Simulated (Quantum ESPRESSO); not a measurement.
Field gradients of K2TiF6 from PBE PAW (JTH datasets; density from pw.x of a modified build of Quantum ESPRESSO, gradients reconstructed from it by a script). The input of pw.x:

```
&CONTROL
  calculation = 'scf'
  prefix = 'x'
  pseudo_dir = './pseudo'
  outdir = './out'
  tprnfor = .true.
/
&SYSTEM
  ibrav = 0
  nat = 9
  ntyp = 3
  ecutwfc = 45
  ecutrho = 180
  occupations = 'fixed'
  nbnd = 40
/
&ELECTRONS
  conv_thr = 1e-11
/
ATOMIC_SPECIES
K 39.098 K.GGA_PBE-JTH.UPF
Ti 47.867 Ti.GGA_PBE-JTH.UPF
F 18.998 F.GGA_PBE-JTH.UPF
CELL_PARAMETERS angstrom
    5.628209236227     0.000000000000     0.000000000000
   -2.814104618113     4.874172176386     0.000000000000
    0.000000000000     0.000000000000     4.681963200000
ATOMIC_POSITIONS crystal
K      0.333333000000     0.666667000000     0.697175861100
K      0.666666333333     0.333333666667     0.302824138900
Ti    -0.000000333333     0.000000333333     0.000000000000
F      0.319672969467     0.159836984733     0.774217855500
F      0.680326363867     0.840163681933     0.225782144500
F      0.840163015267     0.159836984733     0.774217855500
F      0.159836318067     0.840163681933     0.225782144500
F      0.840163015267     0.680327030533     0.774217855500
F      0.159836318067     0.319673636133     0.225782144500
K_POINTS automatic
5 5 5 0 0 0
```
The cell was made here from a computed Materials Project entry: strained by +2 % along the unique axis and by -1 % across it, atoms relaxed (PBE without dispersion, pw.x of Quantum ESPRESSO, symmetry kept). The parent is K2TiF6 in P-3m1; whether this form has been observed was not checked. Stability against distortions was not tested. The run has no spin polarisation.

Vzz is the sum of three terms, each taken along its main axis: the smooth valence density, the ions (nucleus and frozen core) with the augmentation charges of all other spheres, and the all-electron minus smooth density in the atom's own sphere. The split hangs on the datasets.  Cores are frozen. Against all-electron runs on small test molecules, this scheme's |Vzz| missed by −6 to +4 % (−29 % in KF) on F. Ti had no test against all-electron runs.

```tsv
site	smooth valence density	ions and other spheres	own sphere	Vzz (a.u.)
Ti (atom 3)	0.042	-0.040	[?]	[?]
F (atoms 4, 5, 6, 7, 8, 9)	-0.231	0.322	[?]	[?]
```

Problem. Some entries are withheld; supply them.

Solution. 
- Ti (atom 3), own sphere: 0.100
- Ti (atom 3), Vzz (a.u.): 0.102
- F (atoms 4, 5, 6, 7, 8, 9), own sphere: 0.352
- F (atoms 4, 5, 6, 7, 8, 9), Vzz (a.u.): 0.443
